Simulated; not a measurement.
A distorted cell of MgO (rock salt):

```
CELL_PARAMETERS angstrom
      0.00000     2.14102     2.14102
      2.14102     0.00000     2.14102
      2.14102     2.14102     0.00000
ATOMIC_POSITIONS crystal
  Mg 0.50000 0.50000 0.50000
  O  0.00000 0.00000 0.00000
```

All values below come from PBE (plane waves to 420 eV, PAW, scalar-relativistic). k mesh 13×13×13 (Γ-centred), Fermi-Dirac smearing 0.05 eV. Energies are smeared free energies. Stress and pressure are positive under compression. MgO was relaxed with its symmetry unable to fall. The relaxation of MgO began in Pnma and ended in this group.

Give the stress tensor in GPa and the pressure.


```
   -2.8      0.0      0.0
    0.0     -2.8      0.0
    0.0      0.0     -2.8
```
The pressure, a third of the trace, is -2.8 GPa.

It is the relaxed cell scaled evenly to V/V₀ = 1.020, atoms relaxed where free. What is its energy relative to the relaxed cell?

1.8 meV/atom.

(A scan under strain: stresses follow from slopes of the energy per volume, elastic moduli from its curvatures.)
